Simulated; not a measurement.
TeO₂ in space group P4_12_12 (No. 92; Te on 4a, O on 8b) at seven volumes, r²SCAN in a plane-wave PAW code, shape and atoms relaxed at each. One row is withheld.

| V (Å³/atom) | P (GPa) |
|---|---|
| 13.711 | ? |
| 14.163 | 3.11 |
| 14.615 | 1.37 |
| 15.067 | 0.00 |
| 15.519 | -1.05 |
| 15.971 | -1.84 |
| 16.423 | -2.39 |

Question: Fit the shown pressures and predict the withheld one.

Answer: P = (3/2)B₀(x^(7/2) − x^(5/2))[1 + (3/4)(B′ − 4)(x − 1)] with x = (V₀/V)^(2/3). Least squares on the six rows gives V₀ = 15.066 Å³/atom, B₀ = 39.6 GPa, B′ = 7.96. At V = 13.711, x = 1.0648 and P = 5.37 GPa. The run itself gave 5.33 GPa.

The workflow started from a Materials Project entry (that database holds measured and hypothetical structures alike); the Crystallography Open Database files this formula in space group No. 92, but the cells were not matched. Its standing as an ambient phase is unchecked. The r²SCAN relaxation kept the symmetry of its start; whether a distortion lowers the energy is not shown. Spin–orbit coupling is left out wherever it is not named.

Potentials: the later of the program's two PAW sets.
